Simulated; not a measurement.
N in space group P4_2/mnm (No. 136; N on 4f) at seven volumes, PBEsol in a plane-wave PAW code, shape and atoms relaxed at each. One row is withheld.

| V (Å³/atom) | P (GPa) | gap on the k-mesh (eV) |
|---|---|---|
| 26.495 | ? | ? |
| 27.369 | 0.04 | 7.34 |
| 28.242 | 0.03 | 7.39 |
| 29.116 | 0.00 | 7.43 |
| 29.989 | -0.02 | 7.47 |
| 30.863 | -0.02 | 7.51 |
| 31.736 | -0.03 | 7.54 |

**Question.** Fit the shown pressures and predict the withheld one.

**Answer.** P = (3/2)B₀(x^(7/2) − x^(5/2))[1 + (3/4)(B′ − 4)(x − 1)] with x = (V₀/V)^(2/3). Least squares on the six rows gives V₀ = 29.217 Å³/atom, B₀ = 0.5 GPa, B′ = 7.91. At V = 26.495, x = 1.0674 and P = 0.07 GPa. The run itself gave 0.07 GPa.

**Question.** Do the same for the gap.

**Answer.** A parabola in y = ln(V/V₀) gives E_g = 7.44 + (1.4)y + (-1)y² eV; at y = -0.0978 that is 7.29 eV. The run gave 7.29 eV.

The first step of the workflow began from a Materials Project structure, measured or hypothetical; the Crystallography Open Database copy checked does not list it. It is not the usual solid phase (space group No. 205). Symmetry was held in the PBEsol relaxation; whether a distortion lowers the energy is not shown. The substance is a gas or liquid at ambient conditions. A crystal of weakly bound molecules computed without a dispersion correction: the cell and the soft elastic constants depend strongly on that.

Potentials: the later of the program's two PAW sets.
